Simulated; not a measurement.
KNbO3 (space group Amm2)

```yaml
crystal:
  lattice:
    - [3.96170, 0.00000, 0.00000]
    - [0.00000, 2.84225, 2.85152]
    - [0.00000, -2.84225, 2.85152]
  atoms:
    - { symbol: K, position: [0.50000, 0.51259, 0.51259] }
    - { symbol: Nb, position: [0.00000, 0.00013, 0.00013] }
    - { symbol: O, position: [0.00000, 0.53310, 0.02878] }
    - { symbol: O, position: [0.00000, 0.02878, 0.53310] }
    - { symbol: O, position: [0.50000, 0.03341, 0.03341] }
```

The slice is a (001) plane (indices of the conventional cell) through the point (0.500, 0.513, 0.513) (fractional), spanned by u = [100] and v = [0 1 -1] in vectors of this cell: u (3.96 Å) and v (5.68 Å, at 90° to u). It covers one period; positions are fractions (u, v).

Computed with PBEsol (plane waves to 420 eV, PAW, scalar-relativistic). k mesh 8×8×8. Near the nuclei the fields are pseudised (PAW); where an atom keeps semicore shells as valence, they peak there. KNbO3 is run without spin polarisation. KNbO3 was relaxed with its symmetry unable to fall.

### Question
Around which element is the density of the lowest conduction band (whole band as if filled, smooth part) largest on this plane?

### Answer
Nb. Mean over a disc round each atom, of radius 0.45 times the shortest bond: Nb 0.164, O 0.026, K 0.001 e/Å³.

### Question
Around which element is the density of the highest valence band (whole band, smooth part) largest on this plane?

### Answer
O. Mean over a disc round each atom, of radius 0.45 times the shortest bond: O 0.142, Nb 0.005, K 0.002 e/Å³.

### Question
Predict the map of the density of the highest valence band (whole band, smooth part) on the slice.

### Answer
```
|0000000000000000000000000000000000|
|0000000000000000000000000000000000|
|0000000000000000000000000000000000|
|0000000000000000000000000000000000|
|0000000000000000000000000000000000|
|0000000000000000000000000000000000|
|0000000000000000000000000000000000|
|1111000000000000000000000000000011|
|4433110000000000000000000000001133|
|9977331100000000000000000000113377|
|8866220000000000000000000000002266|
|1111110000000000000000000000001111|
|8866220000000000000000000000002266|
|9977331100000000000000000000113377|
|4433110000000000000000000000001133|
|1111000000000000000000000000000011|
|0000000000000000000000000000000000|
|0000000000000000000000000000000000|
|0000000000000000000000000000000000|
|0000000000000000000000000000000000|
|0000000000000000000000000000000000|
|0000000000000000000000000000000000|
|0000000000000000000000000000000000|
|0000000000000000000000000000000000|
```
Scale: ten equal steps from 0.000 (start of '0') to 0.372 (end of '9'), in the order '0123456789'. Values: density of the highest valence band (whole band, smooth part) in e/Å³. The map has 17 points along u (two characters each, u = 0 at the left) and 24 along v (v = 0 in the bottom row).
